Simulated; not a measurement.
A run. Input:

Input:
```yaml
crystal:
  lattice:
    - [0.0, 2.1898589457, 2.1898589457]
    - [2.1898589457, 0.0, 2.1898589457]
    - [2.1898589457, 2.1898589457, 0.0]
  atoms:
    - { symbol: Si, position: [0.75, 0.75, 0.75] }
    - { symbol: C, position: [0.0, 0.0, 0.0] }
kpoints:
  mp_grid: { grid: [11, 11, 11] }
  band_path:
    path:
      - [[0.0, 0.0, 0.0], [0.5, 0.0, 0.5], [0.625, 0.25, 0.625]]  # Γ-X-U
      - [[0.375, 0.375, 0.75], [0.0, 0.0, 0.0], [0.5, 0.5, 0.5], [0.5, 0.25, 0.75], [0.5, 0.0, 0.5]]  # K-Γ-L-W-X
      - [VBM, CBM]
    npoints: 18
basis: { xc_grid: 2 }
hamiltonian:
  xc: pbe
  pseudopotentials: { paw: { folder: ./paw }, kind: paw }
scf:
  n_extra_bands: 8
  convergence: { dr2_threshold: 0.0000000001 }
  occupations: { method: fixed }
checkpoint: { write: static.run }
output:
  forces: true
  stress: true
  eigenvalues: true
  cutoff_correction: 700 eV
  dos:
    e_range: [-15.0, 12.0]
    de: 0.05
    nscf_kmesh: { grid: [16, 16, 16] }
    projected: { site_lists: { cell: [C, Si] } }
```

Output (shortened):

```
Pseudopotential: Si, paw, valence charge 4
Pseudopotential: C, paw, valence charge 4
Functional definition: PBE
Crystal: 2 atoms, lattice volume = 21.003 Å³
Basis set: ecut = 420 eV, 411 PW (Γ), exchange–correlation on 48×48×48 points (8 copies of the dense FFT grid, shifted against one another)
Bands: 12, of which v1, the nominal top of the filled ones, is band 4 counted from 1 (3 counted from 0)
Symmetry: 24 space group operations
Space group: F-43m (ITA 216), of the structure as read, at distance tolerance 2.8e-5 Å
k-points: 56 of 1331 (time reversal used)
SCF iter   1: F=—  HF=-888.619204 eV  |F-HF|=—  |Δ(HF+E_count)|=         —  Δρ=1.35e-1  dr2=4.75e0  ethr=3.10e-3  ⟨swp⟩=4.3  Hψ=3749  notcnv=0  defer=242
preconditioner: auto → none
SCF iter   2: F=—  HF=-887.244684 eV  |F-HF|=—  |Δ(HF+E_count)|=    1.37e0  Δρ=4.98e-2  dr2=3.31e-1  ethr=3.10e-3  ⟨swp⟩=3.0  Hψ=1665  notcnv=0  defer=307
SCF iter   3: F=—  HF=-887.164880 eV  |F-HF|=—  |Δ(HF+E_count)|=   7.98e-2  Δρ=1.97e-2  dr2=4.23e-2  ethr=3.10e-3  ⟨swp⟩=2.6  Hψ=935  notcnv=0  defer=324
SCF iter   4: F=—  HF=-887.162793 eV  |F-HF|=—  |Δ(HF+E_count)|=   2.09e-3  Δρ=1.40e-3  dr2=2.77e-4  ethr=5.29e-4  ⟨swp⟩=2.0  Hψ=646  notcnv=0  defer=328
SCF iter   5: F=—  HF=-887.162901 eV  |F-HF|=—  |Δ(HF+E_count)|=   1.08e-4  Δρ=2.12e-4  dr2=3.07e-6  ethr=3.46e-6  ⟨swp⟩=2.8  Hψ=848  notcnv=0  defer=328
SCF iter   6: F=—  HF=-887.162915 eV  |F-HF|=—  |Δ(HF+E_count)|=   1.44e-5  Δρ=4.05e-5  dr2=1.65e-7  ethr=3.84e-8  ⟨swp⟩=2.0  Hψ=750  notcnv=0  defer=177
SCF iter   7: F=—  HF=-887.162914 eV  |F-HF|=—  |Δ(HF+E_count)|=   9.84e-7  Δρ=4.34e-6  dr2=1.82e-9  ethr=2.06e-9  ⟨swp⟩=1.6  Hψ=732  notcnv=0  defer=151
SCF iter   8: F=-887.162914 eV  HF=-887.162914 eV  |F-HF|=4.77e-12  |Δ(HF+E_count)|=  9.23e-10  Δρ=1.44e-7  dr2=1.97e-12  ethr=1.25e-12  ⟨swp⟩=11.0  Hψ=4177  notcnv=0
SCF 1 converged in 8 iterations: F = -887.162914 eV  dr2 = 1.97e-12
NSCF: frozen V_eff on 16 k-points
NSCF: frozen V_eff on 16 k-points
NSCF: frozen V_eff on 16 k-points
NSCF: frozen V_eff on 12 k-points
NSCF: frozen V_eff on 5 k-points
NSCF: frozen V_eff on 11 k-points
NSCF: frozen V_eff on 9 k-points
NSCF: frozen V_eff on 5 k-points
NSCF: frozen V_eff on 11 k-points
NSCF: frozen V_eff on 6 k-points
NSCF: frozen V_eff on 4 k-points
NSCF: frozen V_eff on 2 k-points
NSCF: frozen V_eff on 5 k-points
NSCF: frozen V_eff on 2 k-points
NSCF: frozen V_eff on 6 k-points
NSCF: frozen V_eff on 4 k-points
NSCF: frozen V_eff on 2 k-points
NSCF: frozen V_eff on 6 k-points
NSCF: frozen V_eff on 4 k-points
NSCF: frozen V_eff on 2 k-points
NSCF: frozen V_eff on 5 k-points
NSCF: frozen V_eff on 2 k-points
NSCF: frozen V_eff on 5 k-points
NSCF: frozen V_eff on 2 k-points
NSCF: frozen V_eff on 4 k-points
NSCF: frozen V_eff on 4 k-points
NSCF: frozen V_eff on 6 k-points
NSCF: frozen V_eff on 2 k-points
NSCF: frozen V_eff on 3 k-points
NSCF: frozen V_eff on 129 k-points
NSCF: frozen V_eff on 145 k-points
SCF converged after 8 iterations
Free energy (F): -887.162914 eV
Harris-Foulkes:  -887.162914 eV  (|F-HF|=4.77e-12)
Internal energy: -887.162914 eV  (E = F + TS)
E sigma→0 (E₀):  -887.162914 eV
Estimated correction to a cutoff of 700 eV: -0.002367 eV
Fermi energy:    9.294496 eV
--- Per-component energies (eV) ---
  E_band       = 27.496602
  E_kinetic    = 132.562169
  E_local      = -96.368231  (includes V_loc(G=0)·N_el)
  E_nonlocal   = 45.009409
  E_hartree    = 31.977693
  E_xc         = -105.399841
  E_vxc        = -108.346310  (∫ρ·V_xc dr)
  E_paw        = -611.572555  (= ΣΔE_a)
  E_vpaw       = -9.315866  (= ΣTr[D̂ρ^β])
  E_aug_tail   = 0.000052  (compensation charges beyond the density's cutoff)
  E_ewald      = -283.371611
  E_smearing   =  0.000000  (= −TS)
  E_closure    = 0.000000  (closes the sum)
  Σ components = -887.162914   (vs F -887.162914, Δ=0.00e0)
  [band-id]    e_kinetic+e_local+e_nonlocal+2·e_hartree+e_vxc+e_vpaw+e_augmentation_tail = 27.496610   (vs E_band 27.496602, Δ=8.23e-6)
--- Forces (eV/Å), atoms counted from 1 ---
  atom   1  Si     0.00000000     0.00000000     0.00000000
  atom   2  C      0.00000000     0.00000000     0.00000000
  max |Σ_I F_I| component: 7.40e-17 eV/Å
--- Stress (GPa, compression-positive) ---
       -0.000252       0.000000       0.000000
        0.000000      -0.000252       0.000000
        0.000000       0.000000      -0.000252
  P = ⅓ Tr σ = -0.0003 GPa (-0.003 kbar)
--- Band table (eV; the first three rows and the last of 56) ---
  k-point 0: bands = ["-5.9965", "9.2945", "9.2945", "9.2945", "15.3263", "16.4979", "16.4979", "16.4979", "23.7091", "23.7091", "25.5290", "26.4232"]
  k-point 1: bands = ["-5.8369", "8.4442", "9.1828", "9.1828", "15.6024", "16.6805", "16.7011", "16.7011", "22.8837", "22.8837", "25.4876", "26.6430"]
  k-point 2: bands = ["-5.3640", "6.5941", "8.9153", "8.9153", "15.4300", "17.0593", "17.0593", "17.6909", "22.1398", "22.1398", "24.6896", "28.3650"]
  k-point 55: bands = ["-0.9212", "2.2729", "4.0802", "5.2311", "14.2770", "17.8994", "19.0457", "19.6436", "23.0726", "26.2243", "30.2729", "33.0119"]
```

Cost: very roughly 5 core-seconds on shared cores.

Symmetry was held in the PBE relaxation.

Potentials: the earlier of the program's two PAW sets.

The program is a plane-wave DFT code.
